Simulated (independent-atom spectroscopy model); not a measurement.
Calculated: specular X-ray reflectivity by Parratt recursion with Névot-Croce roughness and Henke factors; no beam divergence or background; θ is the grazing angle of incidence, not 2θ. Photon energy 17479.3 eV (λ = 0.7093 Å).

Question: A film of SnO₂ lies on Si (density 2.33 g/cm³, roughness 0.17 nm). What thickness, density and surface roughness give this curve?

```
θ (°)  log₁₀ R
 0.06    -0.01
 0.07    -0.01
 0.08    -0.01
 0.09    -0.01
  0.1    -0.02
 0.11    -0.02
 0.12    -0.02
 0.13    -0.03
 0.14    -0.03
 0.15    -0.05
 0.16    -0.09
 0.17    -0.58
 0.18    -0.63
 0.19    -0.79
  0.2    -2.00
 0.21    -1.21
 0.22    -1.11
 0.23    -1.58
 0.24    -2.73
 0.25    -1.73
 0.26    -1.55
 0.27    -1.80
 0.28    -2.69
 0.29    -2.67
  0.3    -2.04
 0.31    -1.98
 0.32    -2.28
 0.33    -3.33
 0.34    -3.06
 0.35    -2.43
 0.36    -2.34
 0.37    -2.59
 0.38    -3.42
 0.39    -3.73
  0.4    -2.85
 0.41    -2.67
 0.42    -2.81
 0.43    -3.36
 0.44    -4.72
 0.45    -3.35
 0.46    -3.01
 0.47    -3.03
 0.48    -3.35
 0.49    -4.20
  0.5    -3.94
 0.51    -3.40
 0.52    -3.27
 0.53    -3.42
 0.54    -3.88
 0.55    -4.38
 0.56    -3.84
 0.57    -3.57
 0.58    -3.57
 0.59    -3.81
  0.6    -4.26
 0.61    -4.26
 0.62    -3.91
 0.63    -3.78
 0.64    -3.86
 0.65    -4.14
```

Answer: The curve was made with thickness 34.9 nm, density 6.89 g/cm³ and roughness 0.95 nm. In a fit the fringe spacing fixes the thickness, the fringe contrast, and the critical angle where the film's is the higher one, the density, and the decay at high angle the roughness. Three successive clear minima on this grid, from 0.49° to 0.61°, give λ/(2Δsin θ) ≈ 34 nm without a refraction correction.
